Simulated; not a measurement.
CoH2Si2:
```
CELL_PARAMETERS angstrom
      4.00375     0.00000     0.00000
      0.00000     6.94770     0.00000
      0.00000     0.00000    34.00000
ATOMIC_POSITIONS crystal
  H  0.50000 0.16687 0.55633
  Si 0.50000 0.16671 0.51210
  Co 0.00000 0.00000 0.50000
  Si 0.00000 0.33329 0.48790
  H  0.00000 0.33313 0.44367
  H  0.00000 0.66687 0.55633
  Si 0.00000 0.66671 0.51210
  Co 0.50000 0.50000 0.50000
  Si 0.50000 0.83329 0.48790
  H  0.50000 0.83313 0.44367
```
The run is spin-polarised; directions of the spins, atom by atom: 0 0 ↑ 0 0 0 0 ↓ 0 0.
Free-standing layer in the xy plane with vacuum along z and no interaction between images.

Relaxed with r²SCAN+D4.

**Question.** All from r²SCAN+D4 (plane waves, PAW), unless another level is named. Give the electronic character.

**Answer.** metallic.

**Question.** And the work function?

**Answer.** 3.54 eV.

Space group C2/m, lowered from P-3m1 by the spin order (H-capped MSi2 (111) trilayer-type). The layer was typed in or built on a layer type; whether it exists free-standing was not checked. The cell was relaxed with r²SCAN+D4 under the symmetry of its start, as lowered by the spin order; its stability against distortions is not shown here. Magnetic state: antiferromagnetic, chosen from 3 collinear starts compared on coarse meshes (ties went to the first, and starts can fall back to one state), not a proven ground state. Other orbital occupations within this spin state were not tried.

Potentials: the later of the program's two PAW sets.
